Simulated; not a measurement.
With r²SCAN+D4 (plane waves, PAW), CdI$_{2}$ in the trigonal phase (P-3m1; Pearson symbol hP9) relaxes to a = 4.265 Å, c = 20.950 Å. Cd on 2d has 6 nearest neighbours from 3.00 Å (octahedral); Cd on 1a has 6 nearest neighbours from 3.00 Å (octahedral); I on 2d has 3 nearest neighbours from 3.00 Å (trigonal pyramidal); I on 2d has 3 nearest neighbours from 3.00 Å (trigonal pyramidal). Against the elements it lies at -69 kJ/mol of atoms, with no fitted shifts.

The Kohn–Sham gap is 2.67 eV (indirect). HSE06 on the same cell gives 3.18 eV. Gap from r²SCAN+D4 with spin–orbit coupling: 2.37 eV. Electrons at the band edge weigh 0.35, 0.55, 1.7 mₑ (principal values). The hole mass is 0.34, 2.2, 4.2 mₑ (principal values).

The bulk modulus is 139 kbar. The relaxed-ion elastic constants in GPa are C11 = 42.9, C12 = 16.4, C13 = 6.6, C14 = 0.1, C33 = 18.1, C44 = 4.6. The elastic constants imply a Debye temperature near 123 K. Without the LO–TO term the highest mode at Γ lies at 149 cm⁻¹. Bader charges are Cd +0.91, I -0.45 e.

The first step of the workflow began from a Materials Project structure, measured or hypothetical; the Crystallography Open Database files this formula in space group No. 164, but the cells were not matched. Whether it is the stable phase at ambient conditions was not checked. The cell was relaxed with r²SCAN+D4 under the symmetry of its start; whether a distortion lowers the energy is not shown. The references are the lowest solids computed at this level, not always the standard phases. Spin–orbit coupling is left out wherever it is not named.

Potentials: the later of the program's two PAW sets.
